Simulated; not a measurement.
ZrPbO₃:
```
ZrPbO3
1.0
    4.10848     0.00000     0.00000
    0.00000     4.10848     0.00000
    0.00000     0.00000     4.10848
Zr Pb O
1 1 3
Direct
  0.00000   0.00000   0.00000
  0.50000   0.50000   0.50000
  0.50000   0.00000   0.00000
  0.00000   0.50000   0.00000
  0.00000   0.00000   0.50000
```

Tensor components refer to the Cartesian frame of this cell.

### Question
Give the high-frequency dielectric tensor and the Born effective charge tensors of the independent atoms from DFPT, LDA (plane waves, PAW).

### Answer

ε∞:
```
6.94  0.00  0.00
0.00  6.94  0.00
0.00  0.00  6.94
```
Z* of atom 1 (Zr), rows: field, columns: displacement, in e:
```
5.91  0.00  0.00
0.00  5.91  0.00
0.00  0.00  5.91
```
Z* of atom 2 (Pb), rows: field, columns: displacement, in e:
```
3.92  0.00  0.00
0.00  3.92  0.00
0.00  0.00  3.92
```
Z* of atom 3 (O), rows: field, columns: displacement, in e:
```
-4.86   0.00   0.00
 0.00  -2.49   0.00
 0.00   0.00  -2.49
```

Space group Pm-3m (cubic perovskite). The first step of the workflow began from a Materials Project structure, measured or hypothetical; the Crystallography Open Database copy checked does not list it. COD files the formula under space group No. 38, 55, so this cell is another polymorph or a model. Its standing as an ambient phase is unchecked. The cell was relaxed with LDA under the symmetry of its start. At this level the phase is dynamically unstable (imaginary phonons). The run is not spin-polarised. Scalar-relativistic: spin–orbit coupling is off unless named, which matters more the heavier the elements.

Potentials: the later of the program's two PAW sets.
